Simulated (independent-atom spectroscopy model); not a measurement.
# X-ray reflectivity of MgF₂ / SiO₂

Calculated: specular X-ray reflectivity by Parratt recursion with Névot-Croce roughness and Henke factors; no beam divergence or background; θ is the grazing angle of incidence, not 2θ. Photon energy 6930.3 eV; layers from the top.

```csv
layer,density (g/cm³),thickness (nm),roughness of its top (nm)
MgF₂,3.01,4.75,0.67
SiO₂,2.2,substrate,0.15
```

```
θ (°)  log₁₀ R
  0.1     0.00
 0.15    -0.01
  0.2    -0.01
 0.25    -0.09
  0.3    -0.86
 0.35    -1.20
  0.4    -1.46
 0.45    -1.67
  0.5    -1.87
 0.55    -2.05
  0.6    -2.23
 0.65    -2.41
  0.7    -2.59
 0.75    -2.78
  0.8    -2.97
 0.85    -3.17
  0.9    -3.39
 0.95    -3.61
    1    -3.83
 1.05    -4.04
  1.1    -4.22
 1.15    -4.34
  1.2    -4.38
 1.25    -4.39
  1.3    -4.37
 1.35    -4.36
  1.4    -4.37
 1.45    -4.38
  1.5    -4.42
 1.55    -4.46
  1.6    -4.53
 1.65    -4.61
  1.7    -4.71
 1.75    -4.82
  1.8    -4.95
 1.85    -5.11
  1.9    -5.29
 1.95    -5.51
    2    -5.78
 2.05    -6.13
```

The reflectivity stays below one half from 0.3° on. Away from its ends the grid shows 1 minimum deeper than 0.02 in log₁₀ R, and log₁₀ R is -6.1 at 2.05°.
